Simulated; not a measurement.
## YSi2Rh3: what symmetry allows forces and stress to be

```xyz
6
Lattice="5.5131 0.0000 0.0000 -2.7565 4.7745 0.0000 0.0000 0.0000 3.9552" Properties=species:S:1:pos:R:3 pbc="T T T"
Y     0.0000    0.0000    0.0000
Si    2.7565    1.5915   -0.2851
Si    0.0000    3.1830    0.2851
Rh   -1.3783    2.3872    1.9776
Rh    1.3783    2.3872    1.9776
Rh    2.7565    0.0000    1.9776
```

Level of theory: DFT PBEsol, scalar-relativistic, plane waves, PAW.

Settings: cutoff 420 eV, Γ-centred mesh 9×9×8 on the computed 6-atom cell, Gaussian smearing of 0.10 eV; no spin polarisation.

This distorted cell has space group P-3m1, with 12 operations.

Q: Without a calculation: in which directions can each atom feel a force?

A: A force must be left unchanged by every operation that keeps its atom in place, so it lies in the space that those operations leave fixed. Atoms that the group maps onto each other feel forces of one size.
```tsv
atom	site symmetry	operations at the site	equivalent to atom	allowed force (Cartesian)
Y1	-3m.	12	1	none
Si2	3m.	6	2	along (0.00, 0.00, 1.00)
Si3	3m.	6	2	along (0.00, 0.00, 1.00)
Rh4	.2/m.	4	4	none
Rh5	.2/m.	4	4	none
Rh6	.2/m.	4	4	none
```

That leaves 1 independent force component of 18. A relaxation in this cell that keeps the symmetry moves the atoms in these directions alone.

Q: And the stress tensor?

A: It must be invariant under the point group, which leaves 2 independent components: yz, xz, xy vanish; xx = yy.

Q: Do the computed values obey this?

A: Yes. Forces (eV/Å):
```
Y1   0.000  0.000  0.000
Si2  0.000  0.000  3.081
Si3  0.000  0.000 -3.081
Rh4  0.000  0.000  0.000
Rh5  0.000  0.000  0.000
Rh6  0.000  0.000  0.000
```

Stress (GPa, compression positive, xx yy zz yz xz xy): -7.23 -7.23 -18.32 0.00 0.00 0.00. The program imposes the same operations on density, forces and stress, so this confirms the analysis and is no independent test of the calculation.

Timing: the PBEsol single point behind this (6 atoms in its input) took 42 s (wall time) on one thread (processor not recorded). The program was a development build.
